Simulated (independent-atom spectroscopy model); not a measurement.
**X-ray reflectivity of MgO / Sn / SiO₂**

Model calculation of the specular X-ray reflectivity by Parratt recursion with Névot-Croce roughness and Henke factors; no beam divergence or background; θ is the grazing angle of incidence, not 2θ. Photon energy 6930.3 eV; layers from the top.

```tsv
layer	density (g/cm³)	thickness (nm)	roughness of its top (nm)
MgO	3.29	6.73	0.91
Sn	6.69	2.39	0.8
SiO₂	2.2	substrate	0.64
```

(θ (°), log₁₀ R): (0.100, -0.01), (0.150, -0.01), (0.200, -0.02), (0.250, -0.06), (0.300, -0.29), (0.350, -0.51), (0.400, -0.78), (0.450, -1.12), (0.500, -1.54), (0.550, -2.09), (0.600, -2.75), (0.650, -2.77), (0.700, -2.47), (0.750, -2.32), (0.800, -2.29), (0.850, -2.32), (0.900, -2.42), (0.950, -2.57), (1.000, -2.77), (1.050, -3.03), (1.100, -3.33), (1.150, -3.66), (1.200, -3.88), (1.250, -3.89), (1.300, -3.83), (1.350, -3.79), (1.400, -3.80), (1.450, -3.87), (1.500, -3.99), (1.550, -4.17), (1.600, -4.40), (1.650, -4.69), (1.700, -5.05), (1.750, -5.42), (1.800, -5.59), (1.850, -5.53), (1.900, -5.46), (1.950, -5.45), (2.000, -5.50), (2.050, -5.63)

The reflectivity stays below one half from 0.35° on. Away from its ends the grid shows 3 minima deeper than 0.02 in log₁₀ R, and log₁₀ R is -5.6 at 2.05°.
